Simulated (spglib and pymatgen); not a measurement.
# BaTiO3 in Amm2

```cif
data_Ba2O6Ti2
_chemical_formula_sum 'Ba2 Ti2 O6'
_space_group_name_H-M_alt 'Amm2'
_space_group_IT_number 38
_space_group_name_Hall 'A 2 -2'
_cell_length_a 3.98333
_cell_length_b 5.72519
_cell_length_c 5.75068
_cell_angle_alpha 90.000
_cell_angle_beta 90.000
_cell_angle_gamma 90.000
loop_
_space_group_symop_operation_xyz
  'x, y, z'
  '-x, -y, z'
  '-x, y, z'
  'x, -y, z'
  'x, y+1/2, z+1/2'
  '-x, -y+1/2, z+1/2'
  '-x, y+1/2, z+1/2'
  'x, -y+1/2, z+1/2'
loop_
_atom_site_label
_atom_site_type_symbol
_atom_site_symmetry_multiplicity
_atom_site_Wyckoff_symbol
_atom_site_fract_x
_atom_site_fract_y
_atom_site_fract_z
_atom_site_occupancy
Ba1 Ba 2 a 0.00000 0.00000 0.00341 1
Ti1 Ti 2 b 0.50000 0.50000 0.01850 1
O1 O 4 e 0.50000 0.25646 0.23489 1
O2 O 2 a 0.00000 0.00000 0.48820 1
```

Q: Decompose the zone-centre vibrations into irreducible representations and say which are IR or Raman active.

A: Point group mm2, 5 atoms in the primitive cell, 15 modes. Γ = 5A1 + A2 + 4B1 + 5B2. Acoustic: A1 + B1 + B2. IR active: 4A1 + 3B1 + 4B2. Raman active: 4A1 + A2 + 3B1 + 4B2. Silent: none. (Labels as in phonopy's character tables, standard setting.)

Structure: Materials Project mp-5777, relaxed with DFT. Worked out with spglib and pymatgen to 0.01 Å.
